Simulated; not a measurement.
Relaxed-ion elastic tensor of GaP (NiAs type, P6_3/mmc) in GPa (Voigt order), plane-wave PAW PBEsol; density 5.02 g/cm³, 16.65 Å³ per atom.

```
      1     2     3     4     5     6
-  ----  ----  ----  ----  ----  ----
1   137  75.0  67.0   0.0   0.0   0.0
2  75.0   137  67.0   0.0   0.0   0.0
3  67.0  67.0   180   0.0   0.0   0.0
4   0.0   0.0   0.0  30.6   0.0   0.0
5   0.0   0.0   0.0   0.0  30.6   0.0
6   0.0   0.0   0.0   0.0   0.0  31.1
```

Question: Is the crystal mechanically stable?

Answer: Yes: the smallest eigenvalue of C is 30.6 GPa.

Question: Work out the Voigt, Reuss and Hill averages.

Answer: K_V = 97.0, K_R = 96.1, K_H = 96.5; G_V = 34.8, G_R = 33.4, G_H = 34.1 GPa.

Question: Give Young's modulus, Poisson's ratio, Pugh's ratio and the universal anisotropy index.

Answer: E = 9KG/(3K + G) = 91.6 GPa; ν = 0.34; K/G = 2.83 (ductile by the Pugh limit of 1.75); A_U = 5G_V/G_R + K_V/K_R − 6 = 0.22.

Question: Estimate the sound speeds and the Debye temperature.

Answer: v_l = √((K + 4G/3)/ρ) = 5320 m/s, v_t = √(G/ρ) = 2610 m/s, mean 2930 m/s; Θ = (h/k)(3n/4πV)^(1/3) v_m = 341 K.

Question: Solve the Christoffel equation for the three sound speeds along x, y, z.

Answer: Eigenvalues of C_ijkl n_j n_l equal ρv². In km/s, slowest first: x 2.47, 2.49, 5.23; y 2.47, 2.49, 5.23; z 2.47, 2.47, 5.99.

Question: How much does each axis shrink under pressure?

Answer: Linear compressibilities β_i = Σ_j S_ij (j = 1 to 3): x 3.9, y 3.9, z 2.7 per TPa.

The cell is a constructed one: a structure type filled with these elements; neither database checked (COD, Materials Project) lists it. It is not the phase usual at ambient conditions (space group No. 216). The cell was relaxed with PBEsol under the symmetry of its start; its stability against distortions is not shown here. As this level gives no gap, shear constants depend on the k-mesh and smearing (Fermi–Dirac, 0.1 eV here). On the denser mesh and wider smearing of the elastic run this cell carries a stress of 0.4 GPa. Scalar-relativistic: spin–orbit coupling is off unless named, which matters more the heavier the elements.

Potentials: the earlier of the program's two PAW sets. The files were generated under PBE; for other functionals the program regenerates the frozen cores, and for LDA and PBEsol the local potential too.
